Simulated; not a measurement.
Starting cell, hypothetical Au (diamond):

```yaml
crystal:
  lattice:
    - [0.00000, 6.16172, 6.16172]
    - [3.08086, 3.08086, 6.16172]
    - [3.08086, 3.08086, 0.00000]
  atoms:
    - { symbol: Au, position: [0.00000, 0.75000, 0.75000] }
    - { symbol: Au, position: [0.50000, 0.75000, 0.75000] }
    - { symbol: Au, position: [0.00000, 0.50000, 0.50000] }
    - { symbol: Au, position: [0.50000, 0.50000, 0.50000] }
```

A phonon eigenvector at X = (0.5, 0.5, 0.0) is frozen into this cell: atom i moves by Q times the vector below, so Q is the largest atomic displacement, in Å. The cell is held. It is one choice among 2 degenerate patterns. (q is in reciprocal vectors of the primitive cell; the cell shown is doubled to hold the pattern.)

```
atom       x       y      z
----  ------  ------  -----
Au1   -0.995  -0.096  0.000
Au2    0.995   0.096  0.000
Au3   -0.096  -0.995  0.000
Au4    0.096   0.995  0.000
```

Method: PBE (plane waves to 420 eV, PAW, scalar-relativistic). k mesh 13×13×13 (Γ-centred), Fermi-Dirac smearing 0.05 eV. Energies are smeared free energies. Stress and pressure are positive under compression. With partly filled bands, energies and forces of such displacements shift with the k mesh and the smearing. Au was placed on the diamond prototype; in this space group it isn't among the measured cells at hand, so it is a hypothetical phase, unless it forms under other conditions; the measured ambient cells at hand have space group No. 225. Au was relaxed with its symmetry unable to fall. Spin-orbit coupling is left out, though Au is heavy. ΔE is measured from the undisplaced structure.

```tsv
Q (Å)	ΔE (meV/cell)	P (GPa)	−dE/dQ from forces (eV/Å)
-0.660	-174	-7.6	0.362
-0.550	-191	-5.8	-0.049
-0.440	-167	-4.0	-0.363
-0.330	-117	-2.4	-0.516
-0.220	-60	-1.1	-0.486
-0.110	-16	-0.3	-0.291
0.000	0	0.0	0.000
0.110	-16	-0.3	0.291
0.220	-60	-1.1	0.486
0.330	-117	-2.4	0.516
0.440	-167	-4.0	0.363
0.550	-191	-5.8	0.049
0.660	-174	-7.6	-0.362
```

Derived quantities:

| Quantity | Result |
|---|---|
| Energy at Q = 0.660 Å | -174 meV/cell |
| Space group of the distorted cell | P2_12_12_1 (No. 19), lowered from Fd-3m |
| Symmetry of the curve | even: the same for both signs |
| Shape of the curve | a double well: the undisplaced structure is a maximum between two minima |
| Position of the deepest minimum (fit) | 0.56 Å from zero |
| Depth of the well (fit) | 191 meV/cell, cell held fixed |
| Harmonic wavenumber from the curvature (finite differences) | 31i cm⁻¹ |
| Wavenumber by perturbation theory (DFPT, on another k mesh) | 31i cm⁻¹ |

The 13 points together took roughly 18 core-minutes.

(For displaced atoms, the force is minus the slope of the energy, and its curvature is a force constant, which sets phonon frequencies.)
